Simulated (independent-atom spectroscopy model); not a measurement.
# X-ray reflectivity of HfN / SiO₂

Simulated: specular X-ray reflectivity by Parratt recursion with Névot-Croce roughness and Henke factors; no beam divergence or background; θ is the grazing angle of incidence, not 2θ. Photon energy 6930.3 eV; layers from the top.

| layer | density (g/cm³) | thickness (nm) | roughness of its top (nm) |
| --- | --- | --- | --- |
| HfN | 13.48 | 3.39 | 0.71 |
| SiO₂ | 2.2 | substrate | 0.62 |

(θ (°), log₁₀ R): (0.100, -0.02), (0.150, -0.03), (0.200, -0.04), (0.250, -0.08), (0.300, -0.23), (0.350, -0.34), (0.400, -0.44), (0.450, -0.54), (0.500, -0.65), (0.550, -0.75), (0.600, -0.86), (0.650, -0.98), (0.700, -1.09), (0.750, -1.21), (0.800, -1.34), (0.850, -1.46), (0.900, -1.60), (0.950, -1.74), (1.000, -1.88), (1.050, -2.04), (1.100, -2.20), (1.150, -2.37), (1.200, -2.56), (1.250, -2.76), (1.300, -2.97), (1.350, -3.22), (1.400, -3.49), (1.450, -3.82), (1.500, -4.24), (1.550, -4.86), (1.600, -6.26), (1.650, -5.46), (1.700, -4.86), (1.750, -4.59), (1.800, -4.43), (1.850, -4.35), (1.900, -4.31), (1.950, -4.29), (2.000, -4.30), (2.050, -4.33), (2.100, -4.38), (2.150, -4.43), (2.200, -4.50), (2.250, -4.59), (2.300, -4.68), (2.350, -4.78), (2.400, -4.89), (2.450, -5.02), (2.500, -5.15), (2.550, -5.29)

The reflectivity stays below one half from 0.35° on. Away from its ends the grid shows 1 minimum deeper than 0.02 in log₁₀ R, and log₁₀ R is -5.3 at 2.55°.
